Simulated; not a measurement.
Data:

Relaxed HgSe (zinc blende):

```xyz
2
Lattice="0.0000 3.0666 3.0666 3.0666 0.0000 3.0666 3.0666 3.0666 0.0000" Properties=species:S:1:pos:R:3 pbc="T T T"
Se     1.5333     1.5333     1.5333
Hg     0.0000     0.0000     0.0000
```

In this cell atom 2 (Hg, nearest neighbour Se at 2.656 Å; its periodic images, 4.3 Å or more away, move with it) is moved by s along Cartesian x, unit vector (1.000, 0.000, 0.000); all other atoms and the cell stay fixed.

Computed with PBEsol (plane waves to 420 eV, PAW, scalar-relativistic). k mesh 8×8×8 (Γ-centred), Fermi-Dirac smearing 0.05 eV. Energies are smeared free energies. With partly filled bands, energies and forces of such displacements shift with the k mesh and the smearing. At this level the bands of HgSe touch or barely overlap. HgSe was relaxed with its symmetry unable to fall. Spin-orbit coupling is left out, though Hg is heavy. The PAW data are the program's earlier set. The zero of ΔE is the undisplaced structure.

The scan covers s from -0.800 to 0.800 Å in 11 points.

Q: Is this a single well or a double well?

A: A single well with its minimum at or next to zero displacement.

Q: Is the energy the same for equal positive and negative displacements?

A: Even: the same for both signs. With its periodic images moving along, the atom's site symmetry in this cell is -43m.

Q: What is the force constant k = d²E/ds² of this move at s = 0?

A: 3.18 eV/Å².

Q: With two atoms in the cell this is the zone-centre optical mode. What wavenumber follows?

A: 124 cm⁻¹.

(A displaced cell: forces are minus the slopes of the energy, force constants its curvatures, and phonons follow from these.)
